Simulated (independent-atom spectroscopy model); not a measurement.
Data sheet for VMoO₅ from an independent-atom model

Density 4.047 g/cm³ (from a cell in the Crystallography Open Database); formula mass 227 g/mol; mass fractions V 22.5 %, Mo 42.3 %, O 35.3 %.

**Ion backscattering.** Simulated ion backscattering from a thin film (Rutherford cross sections with L'Ecuyer screening, mean atomic weights, no energy loss or resonances); ideal resolution, and atoms about as light as the ion give no peak.

Conditions: 2.3 MeV ⁴He ions, scattering angle 170°.

| energy (keV) | assignment | relative intensity | kinematic factor | cross section (b/sr) |
| --- | --- | --- | --- | --- |
| 834 | O | 16.1 | 0.3625 | 0.0560 |
| 1683 | V | 29.8 | 0.7316 | 0.518 |
| 1949 | Mo | 100.0 | 0.8473 | 1.74 |

**Neutron scattering length density.** Computed from tabulated neutron scattering lengths and cross sections; absorption goes as the wavelength, and magnetic scattering is left out.

Wavelength 1.54 Å.

* Scattering length density: 3.79 × 10⁻⁶ Å⁻²
* Critical q: 0.0138 Å⁻¹
* Absorption coefficient: 0.0696 cm⁻¹
* Incoherent coefficient: 0.0550 cm⁻¹
* N × coherent cross section (no crystal structure): 0.288 cm⁻¹
* 1/e length, absorption and incoherent: 80.3 mm
* X-ray scattering length density at Cu Kα (rₑNΣf₁, Henke): 31.9 × 10⁻⁶ Å⁻²
